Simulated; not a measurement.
A starting guess for Ga$_{2}$O$_{3}$:

```yaml
crystal:
  lattice:
    - [6.12350, 1.52200, 0.00000]
    - [-6.12350, 1.52200, 0.00000]
    - [-1.39324, 0.00000, 5.64419]
  atoms:
    - { symbol: Ga, position: [0.90951, 0.09049, 0.70552] }
    - { symbol: Ga, position: [0.09049, 0.90951, 0.29448] }
    - { symbol: Ga, position: [0.65866, 0.34134, 0.81391] }
    - { symbol: Ga, position: [0.34134, 0.65866, 0.18609] }
    - { symbol: O, position: [0.82640, 0.17360, 0.93650] }
    - { symbol: O, position: [0.17360, 0.82640, 0.06350] }
    - { symbol: O, position: [0.83540, 0.16460, 0.39100] }
    - { symbol: O, position: [0.16460, 0.83540, 0.60900] }
    - { symbol: O, position: [0.49630, 0.50370, 0.75660] }
    - { symbol: O, position: [0.50370, 0.49630, 0.24340] }
```

Problem. What pressure and largest force component does the unnamed program at the PBEsol level (PAW) find here?

Solution. 0.9 GPa and 0.06 eV/Å.

Problem. Cell and atoms are relaxed under the start's symmetry. What changes?

Solution. The volume grows by 0.3 % and the energy changes by 0 meV/atom; space group C2/m. Structure at the end of this first relaxation, on an 8 × 8 × 4 k-mesh:
```yaml
crystal:
  lattice:
    - [6.13744, 1.52368, 0.00964]
    - [-6.13744, 1.52368, -0.00964]
    - [-1.38752, 0.00000, 5.64247]
  atoms:
    - { symbol: Ga, position: [0.90948, 0.09052, 0.70467] }
    - { symbol: Ga, position: [0.09052, 0.90948, 0.29533] }
    - { symbol: Ga, position: [0.65876, 0.34124, 0.81444] }
    - { symbol: Ga, position: [0.34124, 0.65876, 0.18556] }
    - { symbol: O, position: [0.82678, 0.17322, 0.93728] }
    - { symbol: O, position: [0.17322, 0.82678, 0.06272] }
    - { symbol: O, position: [0.83473, 0.16527, 0.39043] }
    - { symbol: O, position: [0.16527, 0.83473, 0.60957] }
    - { symbol: O, position: [0.49624, 0.50376, 0.75596] }
    - { symbol: O, position: [0.50376, 0.49624, 0.24404] }
```

The PBEsol relaxation kept the symmetry of its start.

Potentials: the later of the program's two PAW sets.
